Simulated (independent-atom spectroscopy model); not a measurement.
Ion backscattering of IOF₃

Material: IOF₃, density 4.35 g/cm³ (from a DFT-relaxed cell). Simulated ion backscattering from a thin film (Rutherford cross sections with L'Ecuyer screening, mean atomic weights, no energy loss or resonances); ideal resolution, and atoms about as light as the ion give no peak.

Conditions: 2 MeV ⁴He ions, scattering angle 120°.

```
energy (keV)  assignment  relative intensity  kinematic factor  cross section (b/sr)
         927           O                 2.1            0.4635                 0.137
        1052           F                 8.3            0.5258                 0.177
        1819           I               100.0            0.9097                  6.40
```
